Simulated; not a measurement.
antifluorite-structured Pa2Ge

Method: PBE, scalar-relativistic; collinear spin; PAW, 420 eV, Γ-centred 10×10×10 mesh, 0.05 eV Gaussian smearing. The datasets are the program's generated set soft_2.

```
Pa Ge
1.0
     0.00000    3.38122    3.38122
     3.38122    0.00000    3.38122
     3.38122    3.38122    0.00000
Pa Ge
2 1
Cartesian
  1.6906 1.6906 1.6906
  5.0718 5.0718 5.0718
  0.0000 0.0000 0.0000
```

The structure was built from a prototype; whether the compound forms in it isn't claimed.

Magnetic state: weakly polarised, site spin moments Pa 0.05 μB.

Path: Γ–X–U | K–Γ–L–W–X, with Γ = (0.000, 0.000, 0.000), X = (0.500, 0.000, 0.500), U = (0.625, 0.250, 0.625), K = (0.375, 0.375, 0.750), L = (0.500, 0.500, 0.500), W = (0.500, 0.250, 0.750) in reciprocal vectors of the calculation's cell.

Problem. Is it a metal or an insulator, and if it has a gap, where are the band edges on this path?

Solution. A metal: bands cross the Fermi level.

Levels between -5 and 3 eV from the Fermi level at the path's named points:
| point | spin | below E_F (eV) | above E_F (eV) |
| --- | --- | --- | --- |
| Γ | up | -3.82 -3.82 -3.82 -1.83 -1.83 -1.25 | 0.57 0.57 0.57 0.74 0.74 0.74 0.85 0.85 0.85 1.25 1.36 1.36 1.36 |
| Γ | down | -3.80 -3.80 -3.80 -1.78 -1.78 -1.23 | 0.59 0.59 0.59 0.77 0.77 0.77 0.88 0.88 0.88 1.27 1.39 1.39 1.39 |
| X | up | -4.30 -1.36 -1.36 -1.21 -0.84 -0.81 -0.22 | 0.54 0.65 0.66 0.66 0.74 0.74 1.05 1.06 1.06 1.51 1.60 1.60 1.69 2.84 2.84 |
| X | down | -4.28 -1.35 -1.35 -1.19 -0.79 -0.76 -0.20 | 0.57 0.68 0.69 0.69 0.77 0.77 1.07 1.09 1.09 1.53 1.63 1.63 1.72 2.87 2.87 |
| U and K | up | -3.44 -2.40 -1.86 -1.38 -0.34 -0.12 | 0.03 0.41 0.42 0.60 0.69 0.85 0.89 0.94 1.10 1.23 1.42 1.59 1.75 1.79 |
| U and K | down | -3.41 -2.37 -1.85 -1.35 -0.29 -0.10 | 0.07 0.44 0.45 0.63 0.71 0.88 0.91 0.96 1.12 1.25 1.45 1.62 1.77 1.82 |
| L | up | -2.56 -2.52 -2.52 -0.50 -0.40 -0.40 | 0.03 0.20 0.20 0.25 0.25 0.74 0.92 0.94 0.99 1.37 1.37 2.18 2.18 2.55 |
| L | down | -2.54 -2.50 -2.50 -0.48 -0.37 -0.37 | 0.07 0.23 0.23 0.29 0.29 0.77 0.94 0.96 1.02 1.40 1.40 2.21 2.21 2.57 |
| W | up | -2.93 -2.93 -2.34 -0.71 -0.24 | 0.09 0.09 0.27 0.27 0.56 0.81 0.81 0.83 0.89 1.09 1.59 1.59 1.61 1.62 1.63 2.64 2.64 |
| W | down | -2.90 -2.90 -2.32 -0.69 -0.21 | 0.13 0.13 0.30 0.30 0.59 0.83 0.83 0.86 0.92 1.11 1.61 1.61 1.64 1.64 1.66 2.67 2.67 |

These numbers lack spin–orbit coupling. The run wasn't fully tested for a lower electronic state. Site moments are of spin, integrated over atomic spheres.

Timing: the run behind this (3 atoms in its input, 2 SCF iterations) took 36 s of wall time on 2 threads of Intel Xeon Platinum 8375C (Ice Lake). The command was `dft run input.yaml --threads 2 --pin off --max-ram 3072MiB --backend cpu --events-out ev --progress --plain --runs-dir out`. The host was shared with other jobs. The program was a development build.
